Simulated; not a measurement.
PbS:
```
CELL_PARAMETERS angstrom
      4.09302     0.00000     0.00000
     -2.04651     3.54466     0.00000
      0.00000     0.00000     7.54038
ATOMIC_POSITIONS crystal
  Pb 0.00000 0.00000 0.98601
  Pb 0.00000 0.00000 0.48601
  S  0.33333 0.66667 0.19319
  S  0.66667 0.33333 0.69319
```

Relaxed with r²SCAN+D4.

Q: Give charges and volumes of the independent atoms from Bader basins, plane-wave PAW r²SCAN+D4.

A: 

| atom | Bader charge (e) | Bader volume (Å³) |
|---|---|---|
| Pb1 | +1.03 | 25.3 |
| S3 | -1.03 | 29.4 |

Space group P6_3mc. The workflow started from a Materials Project entry (that database holds measured and hypothetical structures alike); the Crystallography Open Database copy checked does not list it. It is not the phase usual at ambient conditions (space group No. 225). The r²SCAN+D4 relaxation kept the symmetry of its start; of distortions, only those at the zone centre were tested. Scalar-relativistic: spin–orbit coupling is off unless named, which matters more the heavier the elements.

Potentials: the later of the program's two PAW sets.
